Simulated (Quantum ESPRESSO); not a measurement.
Field gradients of TeO2 from the PAW reconstruction of the field gradient on a scalar-relativistic PBE ground state (a modified build of Quantum ESPRESSO, JTH datasets), 22.5 Ha, k-mesh 5×5×3 through Γ:

```xyz
12
Lattice="4.8259 0.0000 0.0000 0.0000 4.8259 0.0000 0.0000 0.0000 7.6541" Properties=species:S:1:pos:R:3 pbc="T T T"
Te     0.1315     0.1315     0.0000
Te     2.2814     2.5444     5.7406
Te     4.6944     4.6944     3.8271
Te     2.5444     2.2814     1.9135
O      1.2544     0.6732     1.4139
O      1.7398     3.6674     7.1546
O      3.5714     4.1527     5.2410
O      3.0861     1.1585     3.3275
O      3.6674     1.7398     0.4996
O      4.1527     3.5714     2.4131
O      1.1585     3.0861     4.3267
O      0.6732     1.2544     6.2402
```
Geometry: a computed entry of the Materials Project; it was not checked against measured cells. It is TeO2 in P4₃2₁2; whether this form has been observed was not checked. Stability against distortions was not tested. Forces on the atoms reach 1.53 eV/Å at this level.

Vzz is the sum of three terms, each taken along its main axis: the smooth valence density, the ions (nucleus and frozen core) with the augmentation charges of all other spheres, and the all-electron minus smooth density in the atom's own sphere. The split hangs on the datasets.  Cores are frozen. Against all-electron runs on small test molecules, this scheme's |Vzz| missed by −2 to +6 % on O. Te had no test against all-electron runs. Spin–orbit coupling is left out, a limit on Te.

```csv
site,smooth valence density,ions and other spheres,own sphere,Vzz (a.u.)
"Te (atoms 1, 2, 3, 4)",0.046,-0.093,[?],[?]
"O (atoms 5, 6, 7, 8, 9, 10, …)",-0.012,0.363,[?],[?]
```

### Question
Some entries are withheld; supply them.

### Answer

- Te (atoms 1, 2, 3, 4), own sphere: -4.790
- Te (atoms 1, 2, 3, 4), Vzz (a.u.): -4.838
- O (atoms 5, 6, 7, 8, 9, 10, …), own sphere: 1.021
- O (atoms 5, 6, 7, 8, 9, 10, …), Vzz (a.u.): 1.371
